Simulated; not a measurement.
## Ti3GeC2: input and output

input.yaml

```yaml
crystal:
  lattice:
    - [1.547259, 2.679928, 0.0]
    - [-1.547259, 2.679928, 0.0]
    - [0.0, 0.0, 17.836871]
  atoms:
    - { symbol: Ti, position: [0.0, 0.0, 0.0] }
    - { symbol: Ti, position: [0.0, 0.0, 0.5] }
    - { symbol: Ti, position: [0.66667, 0.66666, 0.1355] }
    - { symbol: Ti, position: [0.33334, 0.33333, 0.6355] }
    - { symbol: Ti, position: [0.66667, 0.66666, 0.3645] }
    - { symbol: Ti, position: [0.33333, 0.33333, 0.8645] }
    - { symbol: Ge, position: [0.0, 0.0, 0.25] }
    - { symbol: Ge, position: [0.0, 0.0, 0.75] }
    - { symbol: C, position: [0.33333, 0.33334, 0.0722] }
    - { symbol: C, position: [0.66666, 0.66667, 0.5722] }
    - { symbol: C, position: [0.33333, 0.33334, 0.4278] }
    - { symbol: C, position: [0.66667, 0.66667, 0.9278] }
  symmetry: { tolerance: 0.0003 }
kpoints:
  mp_grid: { grid: [12, 12, 2], shift: [0, 0, 0] }
  band_path:
    path:
      - [0.0, 0.0, 0.0]
      - [0.5, 0.0, 0.0]
      - [0.66666667, 0.33333333, 0.0]
      - [0.0, 0.0, 0.0]
      - [0.0, 0.0, 0.5]
      - [0.5, 0.0, 0.5]
      - [0.66666667, 0.33333333, 0.5]
      - [0.0, 0.0, 0.5]
      - [0.5, 0.0, 0.5]
      - [0.5, 0.0, 0.0]
      - [0.66666667, 0.33333333, 0.5]
    npoints: 7
magnetization:
  spin_polarized: false
scf:
  occupations: { method: fermi_dirac }
  lower_state_search: "off"
  max_iter: 200
hamiltonian:
  pseudopotentials: { kind: paw }
  xc: r2scan
basis:
  ecutwfc: 500
  fft_grid_basis: typed
output:
  forces: true
  stress: true
  eigenvalues: true
  bader: true
  populations: true
  elf: true
  write_potential: true
  volumetric_format: npy
  dos:
    e_range: [-12, 8]
    de: 0.05
    projected: { site_lists: { C: [C], Ge: [Ge], Ti: [Ti] } }
  write_density: true
checkpoint:
  read: saved_state
```

Launched with:

```sh
dft run input.yaml --threads 1 --pin off --max-ram 2560MiB --backend cpu --events-out ev --progress --plain --runs-dir out
```

The run starts from an earlier solution of this cell. 

Parts of the output:

```
Warning: the atoms were moved onto the symmetric positions of the space group found under crystal.symmetry.tolerance 3.0e-4 (fractional; no operation is sought that the atoms, as they stand in a round, miss by more than twice it, and no atom is moved by as much as it), and the run uses the moved positions.
Pseudopotentials: kind: paw
Pseudopotential: Ti, paw, valence charge 12, recommended cutoff 500 eV (meta_gga), Ti.paw
Pseudopotential: Ge, paw, valence charge 14, recommended cutoff 500 eV (meta_gga), Ge.paw
Pseudopotential: C, paw, valence charge 4, recommended cutoff 500 eV (meta_gga), C.paw
Functional definition: r2SCAN
  exchange = r2scan_x(k0 = k0, k1 = k1, a1 = a1)
  correlation = r2scan_c
Crystal: 12 atoms, lattice volume = 147.923 Å³
Basis set: ecut = 500 eV, 3761 PW (Γ), exchange–correlation on 96×96×540 points (64 copies of the dense FFT grid, shifted against one another)
Bands: 70, of which v1, the nominal top of the filled ones, is band 58 counted from 1 (57 counted from 0)
Symmetry: 24 space group operations
Space group: P63/mmc (ITA 194), of the structure as read, at distance tolerance 1.6e-3 Å
k-points: 38 of 288
Initial density: read from a saved state, or passed on in memory by an earlier SCF of this step, an earlier step, the calling program or the single point that the run made first
Functional: x = r2scan, c = r2scan; τ floored in thin density (d = 2e-4 eV/Å³)
SCF iter   1: F=-24650.2038 eV  Δρ=1.34e-3  dr2=5.44e-3  dr2_τ=1.53e-2
SCF iter   2: F=-24650.2072 eV  Δρ=7.87e-4  dr2=2.21e-3  dr2_τ=8.78e-5
SCF iter   3: F=-24650.2084 eV  Δρ=2.90e-4  dr2=4.67e-4  dr2_τ=1.99e-5
SCF iter   4: F=-24650.2087 eV  Δρ=1.58e-4  dr2=2.11e-5  dr2_τ=4.70e-6
SCF iter   5: F=-24650.2087 eV  Δρ=7.16e-5  dr2=1.47e-5  dr2_τ=6.74e-7
SCF iter   6: F=-24650.2087 eV  Δρ=3.52e-5  dr2=2.09e-6  dr2_τ=1.76e-7
SCF iter   7: F=-24650.2087 eV  Δρ=8.12e-6  dr2=1.94e-7  dr2_τ=6.12e-9
SCF iter   8: F=-24650.2087 eV  Δρ=2.43e-6  dr2=2.08e-8  dr2_τ=6.35e-10
Free energy (F): -24650.2087 eV
Harris-Foulkes:  -24650.2087 eV  (|F-HF|=3.17e-9)
Internal energy: -24650.0793 eV  (E = F + TS)
E sigma→0 (E₀):  -24650.1440 eV
Entropy (-TS):   -0.1294 eV (-10.786 meV/atom)
Fermi energy:    14.3754 eV
--- Per-component energies (eV) ---
  E_band       = -1023.9290
  E_kinetic    = 2221.0396
  E_local      = -8812.7001  (includes V_loc(G=0)·N_el)
  E_nonlocal   = 976.4610
  E_hartree    = 3734.9171
  E_xc         = -896.0640
  E_vxc        = -1208.7478  (∫ρ·V_xc dr)
  E_paw        = -10804.1489  (= ΣΔE_a)
  E_vpaw       = -1746.0469  (= ΣTr[D̂ρ^β])
  E_aug_tail   = 0.0006  (compensation charges beyond the density's cutoff)
  E_vtau       = 76.2318  (kinetic-family band-sum trace: ∫τ·v_τ [+ j·A + Jᵃ·Aᵃ] dr)
  E_ewald      = -11065.7933
  E_core_change = -3.7914  (= ΣΔE_core)
  E_smearing   = -0.1294  (= −TS)
--- Forces (eV/Å), atoms counted from 1 ---
  atom   1  Ti     0.0000     0.0000     0.0000
  atom   2  Ti     0.0000     0.0000     0.0000
  atom   3  Ti     0.0000     0.0000    -0.8354
  atom   4  Ti     0.0000     0.0000    -0.8354
  atom   5  Ti     0.0000     0.0000     0.8354
  atom   6  Ti     0.0000     0.0000     0.8354
  atom   7  Ge     0.0000     0.0000     0.0000
  atom   8  Ge     0.0000     0.0000     0.0000
  atom   9  C      0.0000     0.0000     0.3059
  atom  10  C      0.0000     0.0000     0.3059
  atom  11  C      0.0000     0.0000    -0.3059
  atom  12  C      0.0000     0.0000    -0.3059
--- Stress (GPa, compression-positive) ---
       -1.7703       0.0000       0.0000
        0.0000      -1.7703       0.0000
        0.0000       0.0000      -3.4295
  P = ⅓ Tr σ = -2.3233 GPa (-23.233 kbar)
--- Bader charges: 12 sites ---
  site symbol  charge [e]  shift [e]
     0     Ti      1.7603     0.0009
     1     Ti      1.7603     0.0009
     2     Ti      1.5661     0.0010
     3     Ti      1.5661     0.0010
     4     Ti      1.5661     0.0010
     5     Ti      1.5661     0.0010
     6     Ge     -1.0347     0.0024
     7     Ge     -1.0347     0.0024
     8      C     -1.9289     0.0007
     9      C     -1.9289     0.0007
    10      C     -1.9289     0.0007
    11      C     -1.9289     0.0007
```

Origin: a known structure type with other elements, at an estimated volume, so it need not be a known compound.

Cost: 81 s on 1 thread of AMD EPYC 9R45 96-Core Processor (Zen 5), on a shared host, peak memory 1.1 GiB (start from a saved density).
